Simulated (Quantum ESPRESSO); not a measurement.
## Electric field gradients in N$_{2}$

```
N
1.0
    4.93087     2.84684     4.40249
   -4.93087     2.84684     4.40249
    0.00000    -5.69368     4.40249
N
16
Direct
  0.55862   0.04238   0.72084
  0.44138   0.95762   0.27916
  0.72084   0.55862   0.04238
  0.27916   0.44138   0.95762
  0.04238   0.72084   0.55862
  0.95762   0.27916   0.44138
  0.77916   0.45762   0.94138
  0.22084   0.54238   0.05862
  0.45762   0.94138   0.77916
  0.54238   0.05862   0.22084
  0.94138   0.77916   0.45762
  0.05862   0.22084   0.54238
  0.95814   0.95814   0.95814
  0.04186   0.04186   0.04186
  0.54186   0.54186   0.54186
  0.45814   0.45814   0.45814
```
The geometry is a computed Materials Project entry, not a measured one. It is N2 in R-3c; whether this form has been observed was not checked. Stability against distortions was not tested. Forces on the atoms reach 0.56 eV/Å at this level.

Principal values are ordered |Vxx| ≤ |Vyy| ≤ |Vzz|, η = (Vxx − Vyy)/Vzz, and C_Q = eQVzz/h is given by its size. Cores are frozen. Against all-electron runs on small test molecules, this scheme's |Vzz| missed by under 1 % on N. The structure is static (0 K, no zero-point motion).

Quadrupole moments taken as inputs (sizes, barn, from the tables of PySCF and pymatgen): ¹⁴N 0.0204.

**Question.** What do the calculations give at each independent site (field gradients by PBE PAW (JTH datasets; density from pw.x of a modified build of Quantum ESPRESSO, gradients reconstructed from it by a script), 25 Ha, k-mesh 3×3×3 through Γ)?

**Answer.** 
| site | site symmetry | Vzz (10²¹ V/m²) | η_Q | ∣C_Q∣ (MHz) |
|---|---|---|---|---|
| N1 (atoms 1, 2, 3, 4, 5, 6, …) | 1 | -11.62 | 0.00 | 5.73 (¹⁴N) |
| N2 (atoms 13, 14, 15, 16) | 3 | -11.59 | 0.00 | 5.72 (¹⁴N) |
